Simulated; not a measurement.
Relaxed-ion elastic tensor of Cd₂SnO₄ in space group Pbam (No. 55; Cd on 4h, Sn on 2a, O on 4g, O on 4h) in GPa (Voigt order), the unnamed program at the PBEsol level (PAW); density 7.65 g/cm³, 12.64 Å³ per atom.

```
 257   128  97.3   0.0   0.0   0.0
 128   178   105   0.0   0.0   0.0
97.3   105   264   0.0   0.0   0.0
 0.0   0.0   0.0  52.6   0.0   0.0
 0.0   0.0   0.0   0.0  23.4   0.0
 0.0   0.0   0.0   0.0   0.0  60.1
```

Problem. Is the crystal mechanically stable?

Solution. Yes: the smallest eigenvalue of C is 23.4 GPa.

Problem. Work out the Voigt, Reuss and Hill averages.

Solution. K_V = 151, K_R = 147, K_H = 149; G_V = 51.8, G_R = 43.1, G_H = 47.5 GPa.

Problem. Give Young's modulus, Poisson's ratio, Pugh's ratio and the universal anisotropy index.

Solution. E = 9KG/(3K + G) = 129 GPa; ν = 0.36; K/G = 3.14 (ductile by the Pugh limit of 1.75); A_U = 5G_V/G_R + K_V/K_R − 6 = 1.04.

Problem. Estimate the sound speeds and the Debye temperature.

Solution. v_l = √((K + 4G/3)/ρ) = 5270 m/s, v_t = √(G/ρ) = 2490 m/s, mean 2800 m/s; Θ = (h/k)(3n/4πV)^(1/3) v_m = 358 K.

Problem. How much does each axis shrink under pressure?

Solution. Linear compressibilities β_i = Σ_j S_ij (j = 1 to 3): x 1.5, y 3.5, z 1.9 per TPa.

The workflow started from a Materials Project entry (that database holds measured and hypothetical structures alike); the Crystallography Open Database files this formula in space group No. 55, but the cells were not matched. Its standing as an ambient phase is unchecked. The cell was relaxed with PBEsol under the symmetry of its start; its stability against distortions is not shown here. Scalar-relativistic: spin–orbit coupling is off unless named, which matters more the heavier the elements.

Potentials: the later of the program's two PAW sets.
